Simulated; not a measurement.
A run. Input:

Input:
```yaml
crystal:
  lattice:
    - [0.0, 2.4946372224, 2.4946372224]
    - [2.4946372224, 0.0, 2.4946372224]
    - [2.4946372224, 2.4946372224, 0.0]
  atoms:
    - { symbol: Ce, position: [0.0, 0.0, 0.0] }
    - { symbol: N, position: [0.5, 0.5, 0.5] }
kpoints:
  mp_grid: { grid: [14, 14, 14] }
basis: { xc_grid: 2 }
hamiltonian:
  xc: pbesol
  pseudopotentials: { kind: paw }
scf:
  occupations: { method: gaussian, width: 0.05 }
checkpoint: { read: metal.run }
output: { bader: true, populations: true }
```

Output (shortened):

```
Ce: projections on atomic orbitals take those of the free atom [Kr 4d10] 4f1 5s2 5p6 5d1 6s2, of charge +0.00 (hamiltonian.pseudopotentials.projection_atoms) …
Pseudopotential: Ce, paw, valence charge 12
Pseudopotential: N, paw, valence charge 5
Functional definition: PBEsol
Crystal: 2 atoms, lattice volume = 31.049 Å³
Basis set: ecut = 420 eV, 609 PW (Γ), exchange–correlation on 48×48×48 points (8 copies of the dense FFT grid, shifted against one another)
Bands: 19, of which v1, the nominal top of the filled ones, is band 9 counted from 1 (8 counted from 0)
Symmetry: 48 space group operations
Space group: Fm-3m (ITA 225), of the structure as read, at distance tolerance 3.1e-5 Å
k-points: 104 of 2744
Stability of the state it starts from, as read at its close in the unpolarized treatment …
iter 1 solved again at ethr=7.55e-9 eV; its pass at ethr=3.10e-3 eV (dr2=1.28e-6 eV) is discarded
SCF iter   1: F=—  HF=-6866.428669 eV  |F-HF|=—  |Δ(HF+E_count)|=         —  Δρ=2.58e-7  dr2=9.57e-12  ethr=7.55e-9  ⟨swp⟩=3.9  Hψ=16012  notcnv=0
preconditioner: auto → none
SCF iter   2: F=-6866.428669 eV  HF=-6866.428669 eV  |F-HF|=0.00e0  |Δ(HF+E_count)|=  5.73e-11  Δρ=1.29e-7  dr2=2.66e-12  ethr=1.00e-12  ⟨swp⟩=6.0  Hψ=6988  notcnv=0
SCF 1 converged in 2 iterations: F = -6866.428669 eV  dr2 = 2.66e-12
SCF converged after 2 iterations
Free energy (F): -6866.428669 eV
Harris-Foulkes:  -6866.428669 eV  (|F-HF|=0.00e0)
Internal energy: -6866.425705 eV  (E = F + TS)
E sigma→0 (E₀):  -6866.427187 eV
Entropy (-TS):   -0.002964 eV (-1.482 meV/atom)
Fermi energy:    15.526932 eV
--- Per-component energies (eV) ---
  E_band       = 52.546034
  E_kinetic    = 512.146421
  E_local      = -400.343274  (includes V_loc(G=0)·N_el)
  E_nonlocal   = -8.756285
  E_hartree    = 130.117408
  E_xc         = -287.338204
  E_vxc        = -330.930619  (∫ρ·V_xc dr)
  E_paw        = -5505.657149  (= ΣΔE_a)
  E_vpaw       = 20.194902  (= ΣTr[D̂ρ^β])
  E_aug_tail   = 0.000090  (compensation charges beyond the density's cutoff)
  E_ewald      = -1306.849107
  E_core_change = 0.254394  (= ΣΔE_core)
  E_smearing   = -0.002964  (= −TS)
  E_closure    = 0.000000  (closes the sum)
  Σ components = -6866.428669   (vs F -6866.428669, Δ=0.00e0)
  [band-id]    e_kinetic+e_local+e_nonlocal+2·e_hartree+e_vxc+e_vpaw+e_augmentation_tail = 52.546052   (vs E_band 52.546034, Δ=1.88e-5)
--- Band table (eV; the first three rows and the last of 104) ---
  k-point 0: bands = ["-18.7709", "-0.5480", "-0.5480", "-0.5480", "2.2681", "13.4514", "13.4514", "13.4514", "15.6033", "16.4693", "16.4693", "16.4693", "17.3497", "17.3497", "17.3497", "17.5623", "17.5623", "17.5623", "19.4099"]
  k-point 1: bands = ["-18.7545", "-0.7954", "-0.5566", "-0.5566", "2.4939", "13.3016", "13.3609", "13.3609", "15.5680", "16.3942", "16.3942", "16.4702", "17.0306", "17.2281", "17.2281", "17.6912", "17.6912", "17.8871", "19.7041"]
  k-point 2: bands = ["-18.7080", "-1.3548", "-0.5805", "-0.5805", "2.9917", "12.8962", "13.1142", "13.1142", "15.5048", "16.2604", "16.2604", "16.4727", "16.7355", "16.9144", "16.9144", "18.1603", "18.1603", "18.2762", "20.4291"]
  k-point 103: bands = ["-18.3113", "-2.0875", "-1.8503", "-1.8264", "3.1144", "12.2219", "13.9604", "14.2126", "15.5767", "15.8640", "16.1331", "16.1566", "16.3091", "16.3303", "16.5398", "18.3942", "19.5919", "22.3318", "23.5948"]
--- Löwdin populations: 2 sites ---
  site symbol       q [e]
     0     Ce     11.5283
     1      N      5.4465
  spilling = 0.001478 (of n_electrons = 17.000000)
--- Bader charges: 2 sites ---
  site symbol  charge [e]  shift [e]
     0     Ce      1.6259     0.0002
     1      N     -1.6259     0.0002
  shift: an alarm, by how much a part of what the PAW files miss would move the charge. Where it is large, compare
  with a run on PAW files of another source; a small one proves nothing
  estimated error of the sums over rays = 3.2e-4 e
```

Cost: around 24 core-seconds (rough) on shared cores.

The workflow started from an entry of the Crystallography Open Database (COD). Its standing as an ambient phase is unchecked. The PBEsol relaxation kept the symmetry of its start; whether a distortion lowers the energy is not shown. No spin polarisation was allowed. The 4f shell is in the valence. No Hubbard U is applied. With an odd number of electrons in the cell and no spin polarisation, the count alone makes it a metal. Scalar-relativistic: spin–orbit coupling is off unless named, which matters more the heavier the elements.

Potentials: the later of the program's two PAW sets.

The program is a plane-wave DFT code.
